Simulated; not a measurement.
Mg₂BeN₂:
```cif
data_Be2Mg4N4
_chemical_formula_sum 'Mg4 Be2 N4'
_space_group_name_H-M_alt 'I4/mmm'
_space_group_IT_number 139
_space_group_name_Hall '-I 4 2'
_cell_length_a 3.11517
_cell_length_b 3.11517
_cell_length_c 10.96897
_cell_angle_alpha 90.000
_cell_angle_beta 90.000
_cell_angle_gamma 90.000
loop_
_atom_site_label
_atom_site_type_symbol
_atom_site_symmetry_multiplicity
_atom_site_Wyckoff_symbol
_atom_site_fract_x
_atom_site_fract_y
_atom_site_fract_z
_atom_site_occupancy
Mg1 Mg 4 e 0.00000 0.00000 0.33538 1
Be1 Be 2 a 0.00000 0.00000 0.00000 1
N1 N 4 e 0.00000 0.00000 0.13903 1
```
(The calculation used a cell of 5 atoms; values per cell refer to that cell.)

Relaxed with r²SCAN. The unnamed program at the r²SCAN level (PAW) gives a gap of 1.49 eV.

**Question.** What gap does HSE06 give on the same cell (PAW)?

**Answer.** 1.99 eV, 0.50 eV more. The hybrid was solved on a coarser mesh and at special points; the gap given is the minimum over both.

Cost on shared cores: the r²SCAN run (SCF on a 12×12×12 mesh, then bands and DOS) about 2.7 core-minutes (a rough figure), the HSE06 run (SCF on 7×7×7, then a few points) around 4 core-minutes (rough); the tasks are unlike.

The start of the workflow was typed in or built on a structure type; neither database checked (COD, Materials Project) lists it. Its standing as an ambient phase is unchecked. The r²SCAN relaxation kept the symmetry of its start; its stability against distortions is not shown here.

Potentials: the earlier of the program's two PAW sets. The files were generated under PBE; for other functionals the program regenerates the frozen cores, and for LDA and PBEsol the local potential too.
